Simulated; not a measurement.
**KAu2, a strained cell with displaced atoms**

```
Au K
1.0
     2.78461    4.78759   -0.00585
    -2.79424    4.79315    0.01581
    -0.03771    0.01002    9.74061
Au K
8 4
Cartesian
  0.0036 1.6952 2.3752
  1.2517 5.5880 7.2313
  1.4186 4.0307 2.4820
  0.0516 7.9462 7.2480
  -1.3158 4.0053 2.3867
  -1.4028 5.6567 7.2675
  -0.0648 9.5483 9.7418
  -2.7713 4.8399 4.8904
  0.0193 3.1439 9.1651
  -0.0877 6.3719 4.2913
  0.0041 3.1793 5.4458
  -0.1256 6.4085 0.6034
```

The numbers come from plane-wave PAW DFT: PBE, no spin polarisation, 420 eV, 4×4×2 (shifted by 0, 0, 0.5 steps) k points, fermi-dirac occupations (width 0.1 eV). Nothing was relaxed.

- Formation energy: -0.26 eV an atom against the elements' usual phases (free molecules for gases, crystals otherwise, with no correction for O₂ or N₂), so it is bound against them; other compounds may still compete. Relaxing would lower it.
- Charges: Bader charges in e: K +0.72, Au -0.41 to -0.34. In the mean K gives up most and Au takes most.
- Contacts: Au–Au at 2.65 Å: least valence density 0.45 e/Å³ and ELF 0.27 there. Au–K at 3.15 Å: least valence density 0.11 e/Å³ and ELF 0.05 there. K–K at 3.24 Å: least valence density 0.04 e/Å³ and ELF 0.01 there. Both are smooth PAW fields, read partly inside the augmentation spheres.
- Electronic structure: It is a metal, with about 3 states/eV a cell as the mean within 0.25 eV of the Fermi level.
- Stress: The pressure is 6.3 GPa (compression positive), so with the atoms held at these fractions the cell would first expand; the forces are large, so a full relaxation may end otherwise. The principal stresses 4.8, 6.6, 7.4 GPa differ, so its shape would change too.
- Forces: The largest is on Au2: 1.59 eV/Å, components (1.44, -0.63, 0.27). It makes 140° with the line to a nearest neighbour, Au4 at 2.65 Å, pointing away from it.

Origin: a strained cell with displaced atoms, so it need not be a known compound. Caveats: the k mesh is coarse if the cell is a metal; atoms or cell far from equilibrium.

Cost: the run behind this (12 atoms in its input) took 2.4 min (wall time) on 2 threads (processor not recorded). The program was a development build.
